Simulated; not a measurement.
CoMo:
```
CELL_PARAMETERS angstrom
      0.00000     2.41026     2.41026
      2.41026     0.00000     2.41026
      2.41026     2.41026     0.00000
ATOMIC_POSITIONS crystal
  Co 0.00000 0.00000 0.00000
  Mo 0.50000 0.50000 0.50000
```
The run is spin-polarised and ferromagnetic, with a small total moment of about 0.34 μB per cell.

Relaxed with r²SCAN. Special points in fractions of this cell's reciprocal vectors: Γ (0.000, 0.000, 0.000); X (0.500, 0.000, 0.500); U (0.625, 0.250, 0.625); K (0.375, 0.375, 0.750); L (0.500, 0.500, 0.500); W (0.500, 0.250, 0.750).

### Question
List the band energies nearest the Fermi level at these points for plane-wave PAW r²SCAN.

### Answer
In eV from the Fermi level; about four levels below and three above (degenerate sets whole), none deeper than 8.9 eV; points with the same levels are listed once.

```tsv
k	below	above
Γ ↑	-4.68 -4.68 -4.25 -4.25 -4.25	1.43 1.43 1.43
X ↑	-3.00 -1.64 -1.64 -0.82	1.22 1.37 1.37
U ↑	-3.07 -2.98 -1.88 -0.54	0.29 0.60 1.10
L ↑	-2.20 -2.20 -1.81 -1.81 -0.25	0.74 0.74 3.69
W ↑	-3.30 -1.90 -1.63 -1.19	0.10 0.10 1.35
Γ ↓	-4.57 -4.57 -4.03 -4.03 -4.03	1.71 1.71 1.71
X ↓	-2.82 -1.19 -1.19 -0.79	1.46 1.46 1.56
U ↓	-2.88 -2.81 -1.47 -0.24	0.61 0.69 1.21
L ↓	-2.08 -2.08 -1.46 -1.46	0.04 0.80 0.80
W ↓	-3.15 -1.71 -1.18 -1.15	0.42 0.42 1.43
```

Space group Fm-3m (rock salt). The start of the workflow was typed in or built on a structure type; neither database checked (COD, Materials Project) lists it. Its standing as an ambient phase is unchecked. Symmetry was held in the r²SCAN relaxation; whether a distortion lowers the energy is not shown. Magnetic state: ferromagnetic, the only order run, not a proven ground state. Its formation energy is positive at this level, so the cell is unstable against separation into the elements. Other orbital occupations within this spin state were not tried. Spin–orbit coupling is left out wherever it is not named.

Potentials: the later of the program's two PAW sets.
